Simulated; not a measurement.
Relaxed structure of thiophene on the (111) surface of GaAs, one molecule per 55.8 Å² (the molecule's atoms stand last):

```xyz
25
Lattice="8.0267 0.0000 0.0000 -4.0134 6.9513 0.0000 0.0000 0.0000 22.0961" Properties=species:S:1:pos:R:3 pbc="T T T"
As    4.0134    0.0000    8.0000
As    2.0067    3.4757    8.0000
As    0.0000    0.0000    8.0000
As   -2.0067    3.4757    8.0000
Ga   -2.0067    5.7928    8.8192
Ga    0.0000    2.3171    8.8192
Ga    2.0067    5.7928    8.8192
Ga    4.0134    2.3171    8.8192
As    2.0314    5.8120   11.3789
As    3.8846    2.2472   11.4771
As   -1.9913    5.9393   11.4492
As    0.1306    2.2622   11.4490
Ga   -0.0174    4.6280   11.9289
Ga    1.9819    1.1488   12.7729
Ga    4.0775    4.6117   11.8719
Ga    6.0281    1.2329   11.8736
C    -1.8694   -0.2333   15.0826
C    -1.1440   -1.4645   15.0831
C    -1.9561   -2.5592   14.9297
S    -3.6109   -2.0894   14.7768
C    -3.2205   -0.4138   14.9307
H    -1.4043    0.7444   15.1954
H    -0.0636   -1.5308   15.1954
H    -1.6922   -3.6117   14.8648
H    -4.0137    0.3267   14.8649
```

All numbers below come from an electronic-structure code, DFT PBE+D3(BJ), scalar-relativistic, plane waves, PAW. Cutoff 420 eV; k points 2×2×1 on the computed 25-atom cell (Γ-centred); Gaussian smearing, width 0.05 eV; no spin polarisation. A dipole correction removes the field between periodic images along c.

The slab and the molecular layer are also computed alone at these places.

Q: How does the adsorption energy per molecule split into interaction and deformation?

A: E_ads = -0.673 eV: interaction of the rigid parts -0.702 eV, deformation of the slab +0.046 eV, deformation of the molecule with its lateral interactions -0.017 eV.

Q: How much charge moves across the plane at z = 13.77 Å, midway between slab and molecule?

A: About 0.05 electrons a cell move down to the slab; half the integral of |Δρ| is 0.31 e.

Q: How does the density difference (whole less rigid parts, positive where electrons gather), summed over the plane, run along c?

A:
```csv
z (Å),Δρ (e/Å)
6.04,0.004
6.19,0.005
6.33,0.007
6.48,0.010
6.78,0.017
6.92,0.021
7.07,0.024
7.22,0.023
7.37,0.014
7.51,-0.004
7.66,-0.023
7.95,-0.040
8.10,-0.040
8.25,-0.037
8.40,-0.029
8.54,-0.018
8.69,-0.008
8.84,-0.006
9.13,-0.016
9.28,-0.018
9.43,-0.016
9.57,-0.010
9.72,-0.001
9.87,0.008
10.02,0.016
10.31,0.029
10.46,0.032
10.61,0.030
10.75,0.024
10.90,0.015
11.05,0.007
11.20,0.005
11.49,0.005
11.64,0.002
11.78,0.006
11.93,0.015
12.08,0.013
12.23,-0.005
12.52,-0.035
12.67,-0.031
12.82,-0.017
12.96,0.007
13.11,0.038
13.26,0.069
13.40,0.090
13.70,0.089
13.85,0.066
13.99,0.033
14.14,-0.004
14.29,-0.033
14.44,-0.045
14.58,-0.035
14.88,0.017
15.03,0.021
15.17,-0.003
15.32,-0.036
15.47,-0.055
15.61,-0.058
15.76,-0.053
16.06,-0.033
16.20,-0.024
16.35,-0.017
16.50,-0.012
16.65,-0.008
16.79,-0.005
16.94,-0.004
17.23,-0.002
17.38,-0.001
17.53,-0.001
17.68,0.000
```

Wall times, where recorded: PBE+D3(BJ) cell relaxation (2 atoms), 5.2 s; PBE+D3(BJ) single point (3 runs, 9 to 25 atoms), 1.9 to 11 s each; PBE+D3(BJ) relaxation (5 runs, 9 to 25 atoms), 34 s to 5.3 min each. They ran on 4 threads of various Intel Xeon processors. Launch command of the longest: `dft run input.yaml --threads 4 --pin off --max-ram 10240MiB --backend cpu --events-out ev --progress --plain --runs-dir out`. This isn't a like-for-like benchmark. The hosts were shared, so the times are rough. The program was a development build.
